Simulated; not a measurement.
# Al2O3 and its competing phases

The calculation used DFT PBE, scalar-relativistic, plane waves, PAW. All cells share a 420 eV cutoff and Γ-centred k meshes spaced at most about 0.3 Å⁻¹ (2π included). No spin polarisation.

The zero of energy is the elements' standard structures at the same level (O₂ as a molecule); no fitted shifts are applied.

Temperature and zero-point effects are left out.

The competitors are the elements and 4 reference phases of this chemical system (from databases or known types: Al11O18, Al2O, Al2O3, AlO2), relaxed at the same level; some compounds that the Crystallography Open Database lists (AlO) aren't among them, so the margin is a lower bound.

The candidate was reached from: 4-, 6-connected net.

```
Al O
1.0
    -1.39957    1.86831    4.40195
     1.39957   -1.86831    4.40195
     1.39957    1.86831   -4.40195
Al O
2 3
Cartesian
  0.0000 0.0000 5.7707
  0.0000 0.0000 3.0332
  0.0000 1.8683 0.0000
  1.3996 0.0000 1.7289
  0.0000 1.8683 2.6730
```

Q: Is it stable, and against what?

A: Not the lowest form: another structure of the same formula lies lower. Its formation energy is -2.909 eV/atom. The lowest competing phase at this composition is this:

| phase | space group | source | share of atoms | ΔE_f (eV/atom) |
| --- | --- | --- | --- | --- |
| Al2O3 | R-3c (No. 167) | Materials Project | 1.0000 | -2.978 |

The candidate lies 69 meV/atom above this phase. Its margin to the true hull is at least that. The candidate matches no cell in the subsets of the Crystallography Open Database and the Materials Project at hand. It is metastable at best. Checks: no imaginary mode at Γ (other wave vectors untested).
